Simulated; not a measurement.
Input file of a DFT run on AcP with the program:

```yaml
crystal:
  lattice:
    - [3.7683257088, 0.0, 0.0376832571]
    - [0.0, 3.7683257088, 0.0]
    - [0.0376832571, 0.0, 3.7683257088]
  atoms:
    - { symbol: Ac, position: [0.0, 0.0, 0.0] }
    - { symbol: P, position: [0.5, 0.5, 0.5] }
basis:
  ecutwfc: 600
  ecutrho_ratio: 5
kpoints:
  mp_grid: { grid: [10, 10, 10] }
hamiltonian:
  xc: pbe
scf:
  occupations: { method: gaussian, width: 0.05 }
output:
  forces: true
  stress: true
  eigenvalues: true
  populations: true
  hubbard: { sites: [{ species: Ac, l: f }] }
magnetization:
  noncollinear: true
  spin_orbit: true
```

The structure was built from a prototype; whether the compound forms in it isn't claimed.

The output:

```
Pseudopotentials: kind: paw_fr
Pseudopotential: Ac, paw, valence charge 21, recommended cutoff 590 eV (normal), Ac.paw
Pseudopotential: P, paw_fr, valence charge 5, recommended cutoff 420 eV (normal), P.paw#standard-fr
Crystal: 2 atoms, lattice volume = 53.506 Å³
Basis set: ecut = 600 eV, 1803 PW (Γ), exchange–correlation on 72×72×72 points (8 copies of the dense FFT grid, shifted against one another)
Bands: 34, of which v1, the nominal top of the filled ones, is band 26 counted from 1 (25 counted from 0)
Symmetry: 8 space group operations + 8 with time reversal
Magnetic group: BNS 65.482 (UNI 580), of the structure as read, at distance tolerance 3.8e-5 Å
k-points: 186 of 1000
Projection manifold: j_resolved (fully-relativistic pseudo-atomic orbitals)
Initial density: superposition of atomic densities (chi_scale 0.1, normalization cell, long waves kept (reshape's long-wave potential 0.00 eV rms))
Initial wavefunctions: pseudopotential atomic-orbital guess
Functional: x = pbe(κ = 0.804, μ = 0.21951), c = pbe(β = 0.06672)
```

SCF trace (energy estimate counted from the last row):
```tsv
iteration	ΔE (eV)	density residual (eV)	M (μB)
1	-0.030	3.12e-1	0.00e0
2	-2.8e-03	1.44e-1	0.00e0
3	2.3e-03	7.87e-3	0.00e0
4	1.8e-04	7.16e-5	0.00e0
5	1.0e-05	7.00e-6	0.00e0
6	0.000	1.59e-7	0.00e0
7	0.000	1.91e-9	0.00e0
```

```
SCF 1 converged in 7 iterations: F = -16798.105874 eV  dr2 = 1.91e-9
SCF converged after 7 iterations
Magnetization: |M| = 0.0000 μB,  M = (+0.0000, +0.0000, +0.0000) μB
Absolute magnetization: 0.0000 μB (∫|m|)
  site 0: m = (+0.0000, +0.0000, +0.0000) μB, |m| = 0.0000 μB  (R = 1.34 Å)
  site 1: m = (+0.0000, +0.0000, +0.0000) μB, |m| = 0.0000 μB  (R = 1.34 Å)
Free energy (F): -16798.105874 eV
E sigma→0 (E₀):  -16798.105525 eV
Entropy (-TS):   -0.000698 eV (-0.349 meV/atom)
Fermi energy:    13.074720 eV
--- Forces (eV/Å), atoms counted from 1 ---
  atom   1  Ac     0.00000000     0.00000000     0.00000000
  atom   2  P      0.00000000     0.00000000     0.00000000
--- Stress (GPa, compression-positive) ---
       -0.112106       0.000000       0.131915
        0.000000      -0.050343       0.000000
        0.131915       0.000000      -0.112106
  P = ⅓ Tr σ = -0.0915 GPa (-0.915 kbar)
--- Band table (eV; the first three rows and the last of 186) ---
  k-point 0: bands = ["-64.5601", "-64.5601", "-64.5583", "-64.5583", "-58.3971", "-58.3971", "-58.3969", "-58.3969", "-58.3860", "-58.3860", "-21.8279", "-21.8279", "-6.3594", "-6.3594", "0.3946", "0.3946", "0.4123", "0.4123", "3.0346", "3.0346", "12.4725", "12.4725", "12.4754", "12.4754", "12.8889", "12.8889", "13.3955", "13.3955", "13.4213", "13.4213", "16.3151", "16.3151", "18.0562", "18.0562"]
  k-point 1: bands = ["-64.5601", "-64.5601", "-64.5583", "-64.5583", "-58.3971", "-58.3971", "-58.3969", "-58.3969", "-58.3860", "-58.3860", "-21.8216", "-21.8216", "-6.3786", "-6.3786", "0.2312", "0.2312", "0.4223", "0.4223", "3.2381", "3.2381", "12.0661", "12.0661", "12.5439", "12.5439", "12.9736", "12.9736", "13.2925", "13.2925", "13.3851", "13.3851", "16.8932", "16.8932", "17.8294", "17.8294"]
  k-point 2: bands = ["-64.5601", "-64.5601", "-64.5583", "-64.5583", "-58.3971", "-58.3971", "-58.3968", "-58.3968", "-58.3861", "-58.3861", "-21.8051", "-21.8051", "-6.4304", "-6.4304", "-0.1311", "-0.1311", "0.4707", "0.4707", "3.7103", "3.7103", "11.0584", "11.0584", "12.7095", "12.7095", "12.7798", "12.7798", "13.0006", "13.0006", "14.1826", "14.1826", "17.3977", "17.3977", "17.6458", "17.6458"]
  k-point 185: bands = ["-64.5599", "-64.5599", "-64.5580", "-64.5580", "-58.3964", "-58.3964", "-58.3962", "-58.3962", "-58.3864", "-58.3864", "-21.6357", "-21.6357", "-6.8133", "-6.8133", "-0.5810", "-0.5810", "-0.5578", "-0.5578", "4.8831", "4.8831", "9.3127", "9.3127", "9.3265", "9.3265", "9.3671", "9.3671", "17.2135", "17.2135", "18.2228", "18.2228", "18.2262", "18.2262", "19.1345", "19.1345"]
--- Löwdin populations: 2 sites ---
  site symbol       q [e]
     0     Ac     20.8830
     1      P      5.0845
--- Occupation matrices: 1 shell (Löwdin-built; ε = 2.00e-2, provisional) ---
  Ac0 f_5F spinor Tr n = 0.5471  λ = 0.029 0.029 0.030 0.030 0.033 0.033 0.034 0.034 0.035 0.035 0.036 0.036 0.077 0.077
```

In short (PBE+SOC): pressure -0.1 GPa, gap on the mesh zero (metallic).

Total energies depend on the potentials used, so only differences within one code and one set of settings carry meaning.

Run times: of two timed runs behind this (inputs of 2 atoms), the shorter needed 75 s of wall time and the longer 86 s, on 4 threads (processor not recorded). Of these: PBE single point with spin-orbit coupling, 86 s. The program was a development build.
